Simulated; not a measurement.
Mo2CCl2:
```
CELL_PARAMETERS angstrom
      3.12934     0.00000     0.00000
     -1.56467     2.71009     0.00000
      0.00000     0.00000    38.00000
ATOMIC_POSITIONS crystal
  Cl 0.00000 0.00000 0.42055
  Mo 0.66667 0.33333 0.46970
  C  0.00000 0.00000 0.50000
  Mo 0.33333 0.66667 0.53030
  Cl 0.00000 0.00000 0.57945
```
The layer is periodic in x and y and isolated along z.

Relaxed with PBE.

Problem. All from the unnamed program at the PBE level (PAW), unless another level is named. Give the highest zone-centre frequency.

Solution. 573 cm⁻¹.

Problem. What about the dynamical stability at Γ?

Solution. no clearly imaginary mode.

Space group P-3m1 (M2XT2 MXene (hcp sites)-type). The layer was typed in or built on a layer type; whether it exists free-standing was not checked. The PBE relaxation kept the symmetry of its start. The run is not spin-polarised. As this level gives no gap, phonon frequencies hold no LO–TO term and depend on the k-mesh and smearing (Fermi–Dirac, 0.1 eV here).

Potentials: the later of the program's two PAW sets.
